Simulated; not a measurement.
Si₃N₄ in space group I-43d (No. 220; N on 16c, Si on 12b) under volume change, PBEsol (plane waves, PAW), shape and atoms relaxed at each volume.

```json
[
 {"V (Å³/atom)": "8.740", "E − E(relaxed) (meV/atom)": "72.4", "P (GPa)": "28.54", "gap on the k-mesh (eV)": "4.04"},
 {"V (Å³/atom)": "9.028", "E − E(relaxed) (meV/atom)": "30.8", "P (GPa)": "17.87", "gap on the k-mesh (eV)": "4.06"},
 {"V (Å³/atom)": "9.316", "E − E(relaxed) (meV/atom)": "7.4", "P (GPa)": "8.37", "gap on the k-mesh (eV)": "4.04"},
 {"V (Å³/atom)": "9.604", "E − E(relaxed) (meV/atom)": "0.0", "P (GPa)": "0.00", "gap on the k-mesh (eV)": "3.98"},
 {"V (Å³/atom)": "9.892", "E − E(relaxed) (meV/atom)": "6.7", "P (GPa)": "-7.31", "gap on the k-mesh (eV)": "3.86"},
 {"V (Å³/atom)": "10.181", "E − E(relaxed) (meV/atom)": "25.7", "P (GPa)": "-13.66", "gap on the k-mesh (eV)": "3.74"},
 {"V (Å³/atom)": "10.469", "E − E(relaxed) (meV/atom)": "55.4", "P (GPa)": "-19.17", "gap on the k-mesh (eV)": "3.62"}
]
```

**Question.** What does a third-order Birch–Murnaghan fit give for V₀, B₀ and B′?

**Answer.** V₀ = 9.61 Å³/atom, B₀ = 259 GPa, B′ = 3.4.

The workflow started from an entry of the Crystallography Open Database (COD), which files this formula under 4 space groups. It is not the phase usual at ambient conditions (space group No. 176). The PBEsol relaxation kept the symmetry of its start; its stability against distortions is not shown here.

Potentials: the earlier of the program's two PAW sets. The files were generated under PBE; for other functionals the program regenerates the frozen cores, and for LDA and PBEsol the local potential too.
